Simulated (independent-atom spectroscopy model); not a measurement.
# Angle-resolved photoemission from 2 nm WS₂ on SrTiO₃

Simulated: angle-resolved photoelectron peak ratio of a uniform film on a substrate, with effective attenuation lengths from TPP-2M inelastic mean free paths (nominal band gaps) corrected for elastic scattering by the single-scattering albedo, Dirac-Hartree-Slater cross sections, magic-angle geometry in the dipole approximation. Angles are from the surface normal. Film WS₂ (6.93 g/cm³) on SrTiO₃ (5.12 g/cm³), photon energy 1486.7 eV, peaks W 4d5/2 (film) and O 1s (substrate).

Attenuation lengths: 1.86 nm for the film peak in the film, 1.50 nm for the substrate peak in the film and 1.58 nm in the substrate.

The ratio is R = R∞·[1 − exp(−d/(L_f cos θ))]/exp(−d/(L_s cos θ)), with L_f and L_s the first two lengths and R∞ = 1.296 the ratio of the bulk signals, which holds the third.

```csv
emission angle (°),film/substrate ratio
0,3.24
10,3.33
20,3.65
30,4.30
40,5.57
45,6.67
50,8.37
55,11.2
```
